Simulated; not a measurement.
In₃SbO₄ and its competing phases

The calculation used an electronic-structure code, DFT PBE, scalar-relativistic, plane waves, PAW. All cells share a 420 eV cutoff and Γ-centred k meshes spaced about 0.3 Å⁻¹ or finer (0.25 for metals, 2π included). No spin polarisation.

The zero of energy is the elements' standard structures at the same level (O₂ as a molecule); no fitted shifts are applied.

All energies are static (0 K, no zero-point motion). Spin–orbit coupling, which can matter for Sb, is left out.

The competitors are the elements and 14 reference phases of this chemical system (from databases or known types, among them In2O3, In2Sb, In3Sb, In3Sb5O12, In5Sb3, InO2, InSb, InSb3), relaxed at the same level; other known phases may be missing.

The candidate was reached from: a relaxed cell, shaken at random and relaxed again.

```cif
data_structure
_symmetry_space_group_name_H-M 'P1'
_symmetry_Int_Tables_number 1
_cell_length_a 5.2529
_cell_length_b 5.6215
_cell_length_c 5.7265
_cell_angle_alpha 105.411
_cell_angle_beta 94.143
_cell_angle_gamma 106.417
_cell_volume 154.37
loop_
_atom_site_label
_atom_site_type_symbol
_atom_site_symmetry_multiplicity
_atom_site_Wyckoff_symbol
_atom_site_fract_x
_atom_site_fract_y
_atom_site_fract_z
_atom_site_occupancy
In1 In 1 a 0.20964 0.87396 0.20895 1
In2 In 1 a 0.31159 0.26626 0.86682 1
In3 In 1 a 0.86469 0.33166 0.36771 1
Sb1 Sb 1 a 0.64505 0.69207 0.68117 1
O1 O 1 a 0.14991 0.48748 0.15609 1
O2 O 1 a 0.08007 0.10580 0.49260 1
O3 O 1 a 0.53000 0.09962 0.08830 1
O4 O 1 a 0.98437 0.91847 0.91367 1
```

Question: Where does it stand against these competitors?

Answer: Not stable. Its formation energy is -1.071 eV/atom. The lowest competing mixture at this composition is this:

```
phase      space group             source  share of atoms  ΔE_f (eV/atom)
   Sb                -            element          0.0833         -0.0015
In2O3   Ia-3 (No. 206)  Materials Project          0.8333          -1.556
 InSb  F-43m (No. 216)                COD          0.0833          -0.128
```

The lowest database cell of Sb (-0.0015) lies slightly below the reference, hence the non-zero entry.

The mixture lies at -1.307 eV/atom, and the candidate lies 0.24 eV/atom above it. The candidate matches no cell in the subsets of the Crystallography Open Database and the Materials Project at hand. A phase this far over the hull is unlikely to be made.
